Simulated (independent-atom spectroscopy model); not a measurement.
## Data sheet for LaFe₂Ge₂ from an independent-atom model

Density 7.202 g/cm³ (from a DFT-relaxed cell); formula mass 396 g/mol; mass fractions La 35.1 %, Fe 28.2 %, Ge 36.7 %.

**Electron mean free paths.** Calculated: TPP-2M for λ, Dirac partial waves of free atoms for elastic scattering, and the effective attenuation length L = λ(1 − 0.738 ω), ω being the single-scattering albedo. The TPP-2M gap parameter is set to 0, which shortens the paths if the solid is an insulator. Both formulas are extrapolated above 2 keV.

TPP-2M valence count per formula unit: 33; free-electron plasmon energy 22.3 eV.

```
energy (eV)  inelastic λ (nm)  elastic (nm)  transport (nm)  albedo  attenuation length (nm)
        100             0.483         0.285           0.886   0.353                    0.357
        300             0.788         0.441            1.36   0.367                    0.575
       1000              1.81         0.816            4.67   0.279                     1.44
       1200              2.08         0.903            5.89   0.260                     1.68
       3000              4.27          1.53            20.4   0.173                     3.73
       4870              6.35          2.08            41.6   0.133                     5.73
       6640              8.22          2.56            66.9   0.109                     7.56
       8000              9.61          2.90            89.1   0.097                     8.92
```

**X-ray optical constants.** With n = 1 − δ + iβ, δ and β are computed by summing Henke factors over the formula unit; they are rough near edges. The attenuation length counts photoabsorption alone, and no critical angle is given where β exceeds 0.3 δ.

| hν (eV) | δ | β | attenuation length (μm) | critical angle (°) |
| --- | --- | --- | --- | --- |
| 313 | 7.216e-03 | 3.480e-03 | 0.0906 | – |
| 676.8 | 1.441e-03 | 3.865e-04 | 0.377 | 3.08 |
| 775 | 1.156e-03 | 5.820e-04 | 0.219 | – |
| 2090 | 2.850e-04 | 7.228e-05 | 0.653 | 1.37 |
| 2293.2 | 2.390e-04 | 5.237e-05 | 0.822 | 1.25 |
| 2984.3 | 1.423e-04 | 2.069e-05 | 1.60 | 0.966 |
| 4510.8 | 6.097e-05 | 4.626e-06 | 4.73 | 0.633 |
| 7900 | 2.018e-05 | 2.247e-06 | 5.56 | 0.364 |
| 22162.9 | 2.673e-06 | 8.087e-08 | 55.0 | 0.132 |

The total electron density is 1.90 per Å³.

**Electron-excited X-ray lines.** Simulated for a thin foil from relativistic binary-encounter-Bethe cross sections with tabulated yields, Coster-Kronig feeding and branching; no absorption or detector response. Only a fixed set of main lines is modelled (Kα, Kβ; from Sc Lℓ, Lη, Lα, Lβ1-4,6,15, Lγ1-3; from Gd Mα and Mβ, which are rough), and Siegbahn partners within 80 eV are merged at their weighted mean. Lines under 0.5 % are left out.

Conditions: 60 keV beam, spectrum up to 20 keV.

| energy (keV) | assignment | relative intensity |
| --- | --- | --- |
| 0.615 | Fe Lℓ | 8.1 |
| 0.628 | Fe Lη | 2.2 |
| 0.705 | Fe Lα1,2 | 76.5 |
| 0.718 | Fe Lβ1 | 21.8 |
| 0.792 | Fe Lβ3,4 | 4.3 |
| 1.037 | Ge Lℓ | 4.9 |
| 1.068 | Ge Lη | 1.9 |
| 1.188 | Ge Lα1,2 | 100.0 |
| 1.219 | Ge Lβ1 | 42.2 |
| 1.291 | Ge Lβ3,4 | 5.4 |
| 4.121 | La Lℓ | 1.5 |
| 4.649 | La Lα1,2 | 38.7 |
| 5.042 | La Lβ1 | 16.9 |
| 5.062 | La Lβ4 | 2.6 |
| 5.143 | La Lβ3 | 3.9 |
| 5.384 | La Lβ2,15 | 6.3 |
| 5.792 | La Lγ1 | 2.8 |
| 6.069 | La Lγ2,3 | 1.5 |
| 6.400 | Fe Kα1,2 | 80.6 |
| 7.058 | Fe Kβ1,3 | 10.8 |
| 9.876 | Ge Kα1,2 | 59.0 |
| 10.980 | Ge Kβ1,3 | 8.5 |
